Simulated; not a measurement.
InGaAs2:
Space group R3m, hexagonal axes (No. 160); a = b = 4.1637 Å, c = 20.4721 Å, α = β = 90.00°, γ = 120.00°

| atom | site | symmetry | x | y | z |
|---|---|---|---|---|---|
| In | 3a | 3m | 0.0000 | 0.0000 | 0.3755 |
| Ga | 3a | 3m | 0.0000 | 0.0000 | 0.8752 |
| As | 3a | 3m | 0.0000 | 0.0000 | 0.9947 |
| As | 3a | 3m | 0.0000 | 0.0000 | 0.5046 |
(The calculation used a cell of 4 atoms; values per cell refer to that cell.)

Relaxed at zero pressure with DFT-r²SCAN with PAW potentials.

Task: The volume is lowered by 3 % and shape and atoms relax at that volume. What pressure results, and how do the axes share the change?

Result: 2.0 GPa; a -1.1 %, b -1.1 %, c -0.9 %; the energy rises by 5 meV/atom.

Task: The gap sampled on the k-mesh is 0.12 eV before. And after?

Result: 0.26 eV.

Task: Give the new structure.

Result: 
Space group R3m, hexagonal axes (No. 160); a = b = 4.1199 Å, c = 20.2823 Å, α = β = 90.00°, γ = 120.00°

```
atom  site  symmetry       x       y       z
----  ----  --------  ------  ------  ------
In      3a        3m  0.0000  0.0000  0.3758
Ga      3a        3m  0.0000  0.0000  0.8750
As      3a        3m  0.0000  0.0000  0.9945
As      3a        3m  0.0000  0.0000  0.5047
```

The phase is kept; no other phase was compared at this pressure.

The workflow started from a Materials Project entry (that database holds measured and hypothetical structures alike); the Crystallography Open Database copy checked does not list it. With In and Ga taken as one species the cell has the higher symmetry F-43m, so it may be an ordered model of a mixed-site phase. Its standing as an ambient phase is unchecked. The cell was relaxed with r²SCAN under the symmetry of its start; of distortions, only those at the zone centre were tested. Scalar-relativistic: spin–orbit coupling is off unless named, which matters more the heavier the elements.

Potentials: the later of the program's two PAW sets.
